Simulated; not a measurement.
This cell of ZrSe$_{2}$ (CdI2 type) is off equilibrium:

```xyz
3
Lattice="3.7885 0.0000 0.0000 -1.8943 3.2810 0.0000 0.0000 0.0000 6.1821" Properties=species:S:1:pos:R:3 pbc="T T T"
Zr     0.0000     0.0000     0.0000
Se     0.0000     2.1873     1.5685
Se     2.1997     1.3991     4.6136
```

Level of theory: r2SCAN+rVV10 (plane waves to 500 eV, PAW, scalar-relativistic). k mesh 8×8×5 (Γ-centred), Fermi-Dirac smearing 0.05 eV. The energy includes the smearing's −TS. Compression counts positive. ZrSe2 is run without spin polarisation. ZrSe2 was relaxed with its symmetry unable to fall.

### Question
What forces act on the atoms (eV/Å, Cartesian)?

### Answer
```json
[
 {"atom": "Zr1", "Fx": "-0.127", "Fy": "0.656", "Fz": "0.949"},
 {"atom": "Se2", "Fx": "0.609", "Fy": "0.661", "Fz": "0.038"},
 {"atom": "Se3", "Fx": "-0.483", "Fy": "-1.317", "Fz": "-0.987"}
]
```

### Question
Give the stress tensor in GPa and the pressure.

### Answer
```
   -0.6     -1.8      3.0
   -1.8      3.5      6.1
    3.0      6.1      3.7
```
The pressure, a third of the trace, is 2.2 GPa.

### Question
In it atom 3 sits (0.305, 0.305, 0.000) Å away from its relaxed site. What is its energy relative to the relaxed cell?

### Answer
300 meV/cell.

(For displaced atoms, the force is minus the slope of the energy, and its curvature is a force constant, which sets phonon frequencies.)
